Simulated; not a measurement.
## How fast do states decay in the gap?

For a tunnel junction or a leaky gate film, the slowest evanescent state at the electrodes' Fermi level sets the resistance.

The reference row is α-quartz SiO2. The Fermi level is put at mid-gap. Of the planes computed for each crystal, the one with the slowest decay is listed. Wanted: the thickness for 8 decades of attenuation, and how many decades a 2.0 nm film gains over the reference.

Methods, by column: plane, in the cell as filed, gap, decay constant k, slowest state: r²SCAN, complex band structure, on cells taken as filed or relaxed beforehand.

Working rules: decades per nm = 2k × 10 Å/ln 10 = 8.686 k; thickness = 8/(decades per nm); extra decades of a 2.0 nm film = 2.0 × (row − reference).

```csv
crystal,"plane, in the cell as filed",gap on the mesh (eV),k at mid-gap (1/Å),planes computed,slowest state,decades per nm,thickness (nm),decades beyond the reference
"SrCuSeF (P4/nmm, tP8)",(111),1.66,0.184,1,at Γ,1.598,5.01,−5.5
"LaAgSO (P4/nmm, tP8)",(110),1.75,0.196,2,at Γ,1.702,4.70,−5.3
"LaCuSeO (P4/nmm, tP8)",(110),1.88,0.204,1,at Γ,1.772,4.51,−5.2
"α-quartz SiO2, reference",(110),6.60,0.503,3,at Γ,4.369,1.83,0.0
```

Not checked to be the ambient phase: SrCuSeF (P4/nmm, tP8); LaAgSO (P4/nmm, tP8); LaCuSeO (P4/nmm, tP8). Cells under pressure at the level used (negative: too large): SrCuSeF (P4/nmm, tP8) −2 GPa. Spin–orbit coupling is left out unless named; no shift is given for SrCuSeF (P4/nmm, tP8), LaAgSO (P4/nmm, tP8), LaCuSeO (P4/nmm, tP8).

Arithmetic for LaAgSO (P4/nmm, tP8):

1. decades per nm: 8.686 × 0.196 = 1.702
2. thickness: 8/1.702 = 4.70 nm
3. decades beyond the reference: 2.0 × (1.702 − 4.369) = −5.3

In order of decades per nm, highest first: α-quartz SiO2 (4.369 ± 0.26), LaCuSeO (P4/nmm, tP8) (1.772 ± 0.11) ≈ LaAgSO (P4/nmm, tP8) (1.702 ± 0.10) ≈ SrCuSeF (P4/nmm, tP8) (1.598 ± 0.096). The ± follows from allowances picked for this note (decay constant k 6 %), carried to first order and added in quadrature; ≈ joins neighbours closer than their two ± added in quadrature. 0 of the 3 others clearly beat the reference on this figure.

The gaps are the functional's own, as a rule smaller than measured ones, and k shrinks with them; planes not computed could decay more slowly; interface matching and symmetry filtering by the electrodes are not included. Where several phases of a formula are at hand, those over 0.1 eV/atom above the lowest were not drawn (by r²SCAN where it compared them, else by the largest value; a layered or molecular lowest phase counts only with a dispersion term); other phases could lie lower still. Crystals of Pb, Bi, Tl or Hg, those whose gap spin–orbit coupling moves by over 0.3 eV, and those of Te, I or Sb with no such test at hand were not drawn. The rows are a sample and no shortlist: familiar crystals first, some related and some not, whatever their agreement with measurement; tables with many equal figures were not kept. Limits of the draw: gap over 1 eV, no van der Waals layered crystals (the P4/nmm rows do consist of layers, but ionically bonded ones), primitive or conventional cells alone; no unfamiliar magnets, and cubic perovskites only if shown or known to be stable. As a rule kept out of such tables: 4f compounds, open-shell compounds run without a Hubbard term, cells found unstable in the tests at hand, cells close to a higher symmetry, and runs set to a pressure or over 12 % in volume from the crystal's fullest run.
